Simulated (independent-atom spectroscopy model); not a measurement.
Calculated thin-foil intensities (RBEB ionisation, xraylib yields and rates) for an ideal detector. Only a fixed set of main lines is modelled (Kα, Kβ; from Sc Lℓ, Lη, Lα, Lβ1-4,6,15, Lγ1-3; from Gd Mα and Mβ, which are rough), and Siegbahn partners within 80 eV are merged at their weighted mean. Lines under 0.5 % are left out. Conditions: 120 keV beam, spectrum up to 20 keV.

**Question.** Every element of the compound shows at least one peak. Which elements are present, and in what ratio?

```tsv
energy (keV)	relative intensity
0.183	38.5
1.239	38.0
1.272	14.8
1.909	100.0
1.977	30.4
5.546	2.3
6.269	55.1
6.284	0.65
6.940	4.7
6.977	24.2
7.097	6.6
7.116	0.54
7.367	9.3
7.822	2.7
8.105	4.2
8.413	2.7
8.904	56.2
9.336	0.60
10.176	3.3
10.217	0.65
10.354	22.4
10.511	4.0
10.596	10.2
12.096	4.3
12.466	1.9
```

In this model the signal per atom, relative to the largest, is 0.193 for the peak at 0.183, 0.551 for the peak at 6.269, 1.00 for the peak at 1.909.

**Answer.** TbB₂Os. Assignments: 0.183 B Kα1,2, 1.239 Tb Mα1,2, 1.272 Tb Mβ, 1.909 Os Mα1,2, 1.977 Os Mβ, 5.546 Tb Lℓ, 6.269 Tb Lα1,2, 6.284 Tb Lη, 6.940 Tb Lβ4, 6.977 Tb Lβ1, 7.097 Tb Lβ3, 7.116 Tb Lβ6, 7.367 Tb Lβ2,15, 7.822 Os Lℓ, 8.105 Tb Lγ1, 8.413 Tb Lγ2,3, 8.904 Os Lα1,2, 9.336 Os Lη, 10.176 Os Lβ4, 10.217 Os Lβ6, 10.354 Os Lβ1, 10.511 Os Lβ3, 10.596 Os Lβ2,15, 12.096 Os Lγ1, 12.466 Os Lγ2,3. Intensity over signal per atom gives B 38.5/0.193 ≈ 200, Tb 55.1/0.551 ≈ 100, Os 100.0/1.00 ≈ 100, in the ratio 2 : 1 : 1.
